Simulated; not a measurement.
CdS (nearly rock salt, I4/mmm) at seven volumes, plane-wave PAW HSE06, shape and atoms relaxed at each. One row is withheld.

```
V (Å³/atom)  P (GPa)
-----------  -------
18.454          9.43
19.063          5.73
19.671          2.61
20.279         -0.03
20.888             ?
21.496         -4.14
22.104         -5.73
```

Q: Fit the shown pressures and predict the withheld one.

A: Third-order Birch–Murnaghan: P = (3/2)B₀(x^(7/2) − x^(5/2))[1 + (3/4)(B′ − 4)(x − 1)] with x = (V₀/V)^(2/3). Least squares on the six rows gives V₀ = 20.272 Å³/atom, B₀ = 80.80 GPa, B′ = 4.60. At V = 20.888, x = 0.9802 and P = -2.26 GPa. The run itself gave -2.26 GPa.

The first step of the workflow began from a Materials Project structure, measured or hypothetical; the Crystallography Open Database copy checked does not list it. It is not the phase usual at ambient conditions (space group No. 186, 216). The cell lies within 0.08 Å of space group Fm-3m (rock salt), so the lower symmetry may be a remainder of the relaxation. Symmetry was held in the HSE06 relaxation; whether a distortion lowers the energy is not shown.

Potentials: the later of the program's two PAW sets.
